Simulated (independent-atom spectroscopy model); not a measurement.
X-ray reflectivity of Pd / SiO₂

Calculated: specular X-ray reflectivity by Parratt recursion with Névot-Croce roughness and Henke factors; no beam divergence or background; θ is the grazing angle of incidence, not 2θ. Photon energy 8047.8 eV; layers from the top.

```tsv
layer	density (g/cm³)	thickness (nm)	roughness of its top (nm)
Pd	10.63	51.5	0.39
SiO₂	2.2	substrate	0.84
```

(θ (°), log₁₀ R): (0.070, -0.01), (0.090, -0.02), (0.110, -0.02), (0.130, -0.02), (0.150, -0.03), (0.170, -0.03), (0.190, -0.04), (0.210, -0.04), (0.230, -0.05), (0.250, -0.05), (0.270, -0.06), (0.290, -0.07), (0.310, -0.07), (0.330, -0.09), (0.350, -0.10), (0.370, -0.12), (0.390, -0.14), (0.410, -0.18), (0.430, -0.27), (0.450, -0.45), (0.470, -0.68), (0.490, -0.80), (0.510, -1.04), (0.530, -1.04), (0.550, -1.28), (0.570, -1.34), (0.590, -1.31), (0.610, -1.64), (0.630, -1.58), (0.650, -1.54), (0.670, -1.88), (0.690, -1.86), (0.710, -1.72), (0.730, -1.97), (0.750, -2.20), (0.770, -1.94), (0.790, -2.00), (0.810, -2.39), (0.830, -2.28), (0.850, -2.11)

The reflectivity stays below one half from 0.45° on. Away from its ends the grid shows 5 minima deeper than 0.02 in log₁₀ R, and log₁₀ R is -2.1 at 0.85°.
